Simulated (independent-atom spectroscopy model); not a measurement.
Peak areas are calculated for a homogeneous solid (computed cross sections, dipole angular factors, TPP-2M paths, tabulated binding energies of the elements, no chemical shifts). The TPP-2M gap parameter is set to 0, which shortens the paths if the solid is an insulator. At this photon energy non-dipole terms are ignored and TPP-2M is extrapolated. Listed are full shells bound by more than 14 eV, with kinetic energy above 150 eV and area above 1 % of the strongest (a doublet is listed only if both partners pass the cuts on binding and kinetic energy, and then whole if its stronger partner passes 1 %); Auger lines and the 2s levels of N, O and F are left out, and shallow levels are bands in real solids. Conditions: photon energy 5414.7 eV, 54.7° between source and analyser; density 2.767 g/cm³.

Q: Every element of the compound shows at least one peak. Which elements are present, and in what ratio?

```tsv
binding energy (eV)	relative intensity
51.1	1.4
162.5	2.3
163.6	1.2
230.9	10.2
398.7	4.0
403.6	2.1
498.0	9.5
574.1	2.6
583.8	1.4
696.0	4.7
1303.0	11.4
2472.0	100.0
4492.0	37.2
```

In this model the signal per atom, relative to the largest, is 0.992 for the peak at 4492.0, 1.00 for the peak at 2472.0, 0.379 for the peak at 696.0, 0.455 for the peak at 1303.0.

A: Mg₂Sc₃CrS₈. Assignments: 51.1 Sc 3s, 162.5 S 2p3/2, 163.6 S 2p1/2, 230.9 S 2s, 398.7 Sc 2p3/2, 403.6 Sc 2p1/2, 498.0 Sc 2s, 574.1 Cr 2p3/2, 583.8 Cr 2p1/2, 696.0 Cr 2s, 1303.0 Mg 1s, 2472.0 S 1s, 4492.0 Sc 1s. Intensity over signal per atom gives Sc 37.2/0.992 ≈ 38, S 100.0/1.00 ≈ 100, Cr 4.7/0.379 ≈ 12, Mg 11.4/0.455 ≈ 25, in the ratio 3 : 8 : 1 : 2.
